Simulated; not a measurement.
**Field gradients of MgCl2O8 from run to run**

Cell of run 1: an entry of the Crystallography Open Database (COD).

Space group P2_1/c (No. 14); a = 4.8571, b = 8.4172, c = 7.8730 Å, β = 118.77°.

```
site  Wyckoff  site symmetry       x       y       z
  Mg       2a             -1  0.0000  0.0000  0.0000
  Cl       4e              1  0.3101  0.3330  0.2442
  O7       4e              1  0.2717  0.1649  0.2119
 O11       4e              1  0.0640  0.3853  0.2817
 O15       4e              1  0.6143  0.3493  0.4192
 O19       4e              1  0.3005  0.4203  0.0882
```

One atom of each set is listed.

Relaxed positions (PBE, cell held):

Mg (0.0000, 0.0000, 0.0000)
Cl (0.3088, 0.3310, 0.2478)
O7 (0.2793, 0.1594, 0.2135)
O11 (0.0543, 0.3810, 0.2862)
O15 (0.6095, 0.3559, 0.4267)
O19 (0.2967, 0.4144, 0.0870)

All runs are DFT with the program (plane waves and PAW, scalar-relativistic unless spin–orbit coupling is named, Γ-centred meshes, Fermi–Dirac smearing where given) in this cell.

Run 1: PBE, atoms as given; 420 eV, 6×3×4 k-points, smearing 0.02 eV.
Run 2: PBE, atoms relaxed; 420 eV, 6×3×4 k-points, smearing 0.02 eV.
Run 3: r2SCAN, at the relaxed atoms; 500 eV, 6×3×4 k-points, smearing 0.02 eV.

```json
{"run": "1", "O7 V_zz (η)": "18.69 (0.06)", "O11 V_zz (η)": "18.49 (0.15)", "O15 V_zz (η)": "19.43 (0.03)", "O19 V_zz (η)": "17.72 (0.08)"}
```

The results of the other runs, out of order. V_zz in 10²¹ V/m²; 4 of the 6 sets of like atoms are followed.

| result | O7 V_zz (η) | O11 V_zz (η) | O15 V_zz (η) | O19 V_zz (η) |
| --- | --- | --- | --- | --- |
| A | 20.7 (0.08) | 20.7 (0.09) | 21.0 (0.05) | 19.15 (0.03) |
| B | 19.89 (0.08) | 19.92 (0.09) | 20.1 (0.05) | 18.36 (0.03) |

Task: Which result belongs to which run?

Result: A is run 3, B is run 2. Taken one at a time, the positions of the atoms (as given or relaxed) move the tensors on these sites by up to 2.32 (largest principal value of the change, on O15), the functional (r2SCAN with its higher cutoff) by 0.84 (O15).

In runs 1, 3 the atoms aren't at the calculated equilibrium (largest force 2.1, 0.82 eV/Å). The cell isn't the equilibrium one in run 1 (calculated pressure 7 GPa), and the entry's cell may itself be off.

Run times: 3 timed runs behind this (inputs of 22 atoms) took 46 s to 3.8 min of wall time each, on 2 threads of Intel Xeon at 2.5 GHz (Skylake/Cascade Lake). Launch command: `dft run input.yaml --threads 2 --pin off --max-ram 5120MiB --backend cpu --events-out ev --progress --plain --runs-dir out`. The hosts were shared, so the times are rough. The program was a development build.
